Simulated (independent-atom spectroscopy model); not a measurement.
Electron backscattering and penetration of Be₂Ru

Material: Be₂Ru, density 6.933 g/cm³ (from a DFT-relaxed cell). Monte Carlo simulation with 6000 electron tracks, free-atom Dirac elastic cross sections and the Joy-Luo stopping power; no straggling, secondaries or channelling.

Input settings:

```yaml
task: "sem"
elements: ["Be", "Ru"]
counts: [2, 1]
density: 6.933   # g/cm^3
beam_energy: [5, 7, 15]   # keV
tilt: 70   # deg
```

Beam tilt 70° from the normal.

```csv
beam (keV),backscatter coefficient,mean exit energy / beam energy,depth holding 99 % of tracks (nm),median deposition depth (nm),radius holding 90 % of exits (nm)
5,0.58,0.79,130,28,80
7,0.59,0.80,210,51,130
15,0.60,0.82,730,180,430
```

Run: 0.52 s of CPU time on 1 thread of Intel(R) Xeon(R) Processor @ 2.60GHz (shared host), peak memory 0.87 GiB.
